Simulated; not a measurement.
## Computed properties of Si

Si:
```
CELL_PARAMETERS angstrom
      3.83340     0.00000     0.00000
     -1.91670     3.31982     0.00000
      0.00000     0.00000    12.58933
ATOMIC_POSITIONS crystal
  Si 0.66667 0.33333 0.65590
  Si 0.66667 0.33333 0.84410
  Si 0.00000 0.00000 0.90674
  Si 0.00000 0.00000 0.09326
  Si 0.33333 0.66667 0.15590
  Si 0.33333 0.66667 0.34410
  Si 0.00000 0.00000 0.40674
  Si 0.00000 0.00000 0.59326
```

Space group P6_3/mmc (No. 194); conventional cell a = b = 3.833 Å, c = 12.589 Å, α = β = 90.00°, γ = 120.00°.

Method: PBEsol (plane waves, PAW). Geometry: relaxed at this level of theory. Other levels are named where they apply.

Cell and energy:

```json
{
  "volume_per_atom": "20.03 Å³",
  "density": "2.33 g/cm³"
}
```

Electronic structure:

```json
{
 "band_gap": "0.44 eV (indirect)",
 "valence_band_maximum": "at Γ",
 "conduction_band_minimum": "on the Γ–M line, 92 % of the way from Γ (6 equivalent valleys)",
 "smallest_direct_gap_on_the_standard_path": "1.21 eV",
 "electron_effective_mass": "0.12, 1.3, 1.6 mₑ (principal values)",
 "Hole effective mass, band 1 of 2 at the edge": "0.81 along x, 0.62 along z (mₑ)",
 "Hole effective mass, band 2 of 2 at the edge": "0.13 along x, 0.62 along z (mₑ)",
 "HSE06 gap on the PBEsol cell": "1.12 eV"
}
```

Mechanics:

```json
{
 "Bulk modulus (Birch–Murnaghan fit)": "93.6 GPa",
 "Pressure derivative B′": "4.2",
 "Elastic constants (relaxed ions, GPa)": "C11 = 183, C12 = 55.6, C13 = 41.6, C33 = 201, C44 = 50.6",
 "mechanical_stability": "stable (all eigenvalues of C positive)",
 "hill_bulk_and_shear_moduli": "93.9 and 60.7 GPa",
 "Young's modulus": "150 GPa",
 "Poisson's ratio": "0.23",
 "debye_temperature_from_the_elastic_constants": "620 K"
}
```

Dielectric response:

```json
{
  "Electronic dielectric constant ε∞ (DFPT)": "13.3 (xx = yy), 14.1 (zz)"
}
```

Phonons:

```json
{
  "highest_zone_centre_frequency": "506 cm^-1",
  "zone_centre_stability": "no imaginary mode at Γ",
  "dynamical_stability_on_the_path": "stable (no imaginary branch)",
  "zero_point_energy": "60.5 meV/atom",
  "Vibrational entropy at 300 K": "20.0 J/(K·mol of atoms)"
}
```

The start of the workflow was typed in or built on a structure type; the Crystallography Open Database copy checked does not list it. It is not the phase usual at ambient conditions (space group No. 227). Symmetry was held in the PBEsol relaxation.

Potentials: the later of the program's two PAW sets.
